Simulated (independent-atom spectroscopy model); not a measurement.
X-ray reflectivity of CeO₂ / B₄C / W / Al₂O₃

Calculated: specular X-ray reflectivity by Parratt recursion with Névot-Croce roughness and Henke factors; no beam divergence or background; θ is the grazing angle of incidence, not 2θ. Photon energy 8047.8 eV; layers from the top.

```tsv
layer	density (g/cm³)	thickness (nm)	roughness of its top (nm)
CeO₂	6.93	21.9	0.81
B₄C	2.45	4.46	0.1
W	17.23	8.01	0.9
Al₂O₃	3.95	substrate	0.78
```

```tsv
θ (°)	log₁₀ R
0.08	-0.03
0.11	-0.04
0.14	-0.05
0.17	-0.07
0.2	-0.09
0.23	-0.11
0.26	-0.14
0.29	-0.18
0.32	-0.26
0.35	-0.50
0.38	-0.54
0.41	-0.87
0.44	-1.46
0.47	-0.62
0.5	-0.69
0.53	-1.14
0.56	-1.08
0.59	-0.90
0.62	-1.12
0.65	-1.82
0.68	-2.36
0.71	-2.15
0.74	-2.33
0.77	-2.23
0.8	-2.22
0.83	-2.68
0.86	-2.91
0.89	-2.34
0.92	-2.28
0.95	-2.69
0.98	-3.55
1.01	-2.88
1.04	-2.71
1.07	-3.02
1.1	-3.75
1.13	-3.31
1.16	-3.08
1.19	-3.26
1.22	-3.85
1.25	-4.90
```

The reflectivity stays below one half from 0.35° on. Away from its ends the grid shows 7 minima deeper than 0.02 in log₁₀ R, and log₁₀ R is -4.9 at 1.25°.
